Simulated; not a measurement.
InHO2:
```yaml
crystal:
  lattice:
    - [4.51952, 0.00000, 0.00000]
    - [0.00000, 5.27236, 0.00000]
    - [0.00000, 0.00000, 3.28571]
  atoms:
    - { symbol: In, position: [0.50000, 0.50000, 0.50000] }
    - { symbol: In, position: [0.00000, 0.00000, 0.00000] }
    - { symbol: H, position: [0.50000, 0.00000, 0.50000] }
    - { symbol: H, position: [0.00000, 0.50000, 0.00000] }
    - { symbol: O, position: [0.27965, 0.86928, 0.50000] }
    - { symbol: O, position: [0.72035, 0.13072, 0.50000] }
    - { symbol: O, position: [0.77965, 0.63072, 0.00000] }
    - { symbol: O, position: [0.22035, 0.36928, 0.00000] }
```

Relaxed with r²SCAN.

Q: Give charges and volumes of the independent atoms from Bader basins, r²SCAN in a plane-wave PAW code.

A: 

```csv
atom,Bader charge (e),Bader volume (Å³)
In1,+1.98,11.7
H3,+0.63,1.1
O5,-1.30,13.1
```

Space group Pnnm. The first step of the workflow began from a Materials Project structure, measured or hypothetical; the Crystallography Open Database copy checked does not list it. COD files the formula under space group No. 31, so this cell is another polymorph or a model. Whether it is the stable phase at ambient conditions was not checked. The cell was relaxed with r²SCAN under the symmetry of its start; whether a distortion lowers the energy is not shown.

Potentials: the later of the program's two PAW sets.
